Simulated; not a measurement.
# Is this SnAs stable against decomposition?

Method: DFT PBE, scalar-relativistic, plane waves, PAW. Settings: cutoff 420 eV, Γ-centred meshes spaced at most about 0.3 Å⁻¹, and about 0.25 Å⁻¹ or finer for metals (2π included), Gaussian smearing. No spin polarisation.

Energies over the elements count from the elements' standard structures at the same level, with no fitted energy shifts. The references include grey tin.

All energies are static (0 K, no zero-point motion). In Sn4As3 R-3m an odd number of electrons in the primitive cell allows no gap without spin; a larger cell or a magnetic state could open one. The reference form of As is held partly by dispersion forces, which this level lacks.

The competitors are the elements and 3 reference phases of this chemical system (from databases or known types: Sn3As4, Sn4As3, SnAs), relaxed at the same level; other known phases may be missing.

The candidate was reached from: SiH type (P-3m1).

```cif
data_structure
_symmetry_space_group_name_H-M 'P-3m1'
_symmetry_Int_Tables_number 164
_cell_length_a 4.6929
_cell_length_b 4.6929
_cell_length_c 6.4550
_cell_angle_alpha 90.000
_cell_angle_beta 90.000
_cell_angle_gamma 120.000
_cell_volume 123.12
loop_
_atom_site_label
_atom_site_type_symbol
_atom_site_symmetry_multiplicity
_atom_site_Wyckoff_symbol
_atom_site_fract_x
_atom_site_fract_y
_atom_site_fract_z
_atom_site_occupancy
Sn1 Sn 2 d 0.66667 0.33333 0.93171 1
As1 As 2 d 0.66667 0.33333 0.51397 1
```

The lowest competing mixture at this composition:

```csv
phase,space group,source,share of atoms,ΔE_f (eV/atom)
As,-,element,0.1250,-0.0005
Sn4As3,R-3m (No. 166),Materials Project,0.8750,-0.074
```

The lowest database cell of As (-0.0005) lies slightly below the reference, hence the non-zero entry.

**Question.** What are the hull's energy here, the candidate's formation energy and its margin?

**Answer.** The hull lies at -0.065 eV/atom, the weighted sum of the last column. The candidate has 0.057 eV/atom, which is 122 meV/atom above it. The candidate matches no cell in the subsets of the Crystallography Open Database and the Materials Project at hand. It is metastable at best. Whether it is a true minimum wasn't tested by phonons. The Crystallography Open Database lists this formula in another space group (No. 225).
